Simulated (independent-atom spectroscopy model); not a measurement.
Simulated: angle-resolved photoelectron peak ratio of a uniform film on a substrate, with effective attenuation lengths from TPP-2M inelastic mean free paths (nominal band gaps) corrected for elastic scattering by the single-scattering albedo, Dirac-Hartree-Slater cross sections, magic-angle geometry in the dipole approximation. Angles are from the surface normal. Film VO₂ (4.03 g/cm³) on SrTiO₃ (5.12 g/cm³), photon energy 1486.7 eV, peaks V 2p3/2 (film) and Ti 2p3/2 (substrate).

Attenuation lengths: 1.78 nm for the film peak in the film, 1.87 nm for the substrate peak in the film and 1.69 nm in the substrate.

**Question.** The model is R = R∞·[1 − exp(−d/(L_f cos θ))]/exp(−d/(L_s cos θ)), with L_f and L_s the lengths of the film and substrate peaks in the film, and R∞ = 2.232 the ratio of the two bulk signals. How thick is the film?

```tsv
emission angle (°)	film/substrate ratio
0	4.39
10	4.50
20	4.85
30	5.57
40	6.93
45	8.05
50	9.72
55	12.4
```

**Answer.** d = 2.0 nm. At normal emission 1 − exp(−d/L_f) = 0.675 and exp(−d/L_s) = 0.343, which gives R ≈ 4.39.
